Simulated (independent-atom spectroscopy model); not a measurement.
Model calculation of the refractive index n = 1 − δ + i β from Henke atomic scattering factors, independent atoms; the tables cover 30 eV to 30 keV.

The intended calculation: In₃NO₃, density 6.751 g/cm³, photon energy 929.7 eV.

Problem. The run returned δ = 1.142e-04 and β = 6.161e-05. What was wrong with the input?

Solution. The density was typed ten times too small, and δ and β scale with it. The sound input gives δ = 1.142e-03 and β = 6.161e-04. The typed input was:

```yaml
formula: In3NO3
density: 0.6751   # g/cm3
photon_energy: 929.7   # eV
```
